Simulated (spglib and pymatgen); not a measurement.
## Ga2S3 in Cc

Space group Cc (No. 9); a = 11.230 Å, b = 6.455 Å, c = 7.053 Å, α = 90.00°, β = 121.02°, γ = 90.00°

| atom | site | symmetry | x | y | z |
|---|---|---|---|---|---|
| Ga | 4a | 1 | 0.2971 | 0.5663 | 0.3804 |
| Ga | 4a | 1 | 0.4559 | 0.0969 | 0.3709 |
| S | 4a | 1 | 0.1601 | 0.4114 | 0.4972 |
| S | 4a | 1 | 0.3265 | 0.0870 | 0.9881 |
| S | 4a | 1 | 0.4994 | 0.5896 | 0.0144 |

**Question.** List all atoms of the conventional cell.

**Answer.** 20 atoms, in fractional coordinates:

```csv
atom,x,y,z
Ga,0.2971,0.4337,0.8804
Ga,0.2971,0.5663,0.3804
Ga,0.7971,0.0663,0.3804
Ga,0.7971,0.9337,0.8804
Ga,0.4559,0.0969,0.3709
Ga,0.4559,0.9031,0.8709
Ga,0.9559,0.4031,0.8709
Ga,0.9559,0.5969,0.3709
S,0.1601,0.4114,0.4972
S,0.1601,0.5886,0.9972
S,0.6601,0.0886,0.9972
S,0.6601,0.9114,0.4972
S,0.3265,0.0870,0.9881
S,0.3265,0.9130,0.4881
S,0.8265,0.4130,0.4881
S,0.8265,0.5870,0.9881
S,0.4994,0.4104,0.5144
S,0.4994,0.5896,0.0144
S,0.9994,0.0896,0.0144
S,0.9994,0.9104,0.5144
```

Coordinates from mp-539 of the Materials Project (computed, not measured). (spglib and pymatgen; tolerance 0.01 Å.)
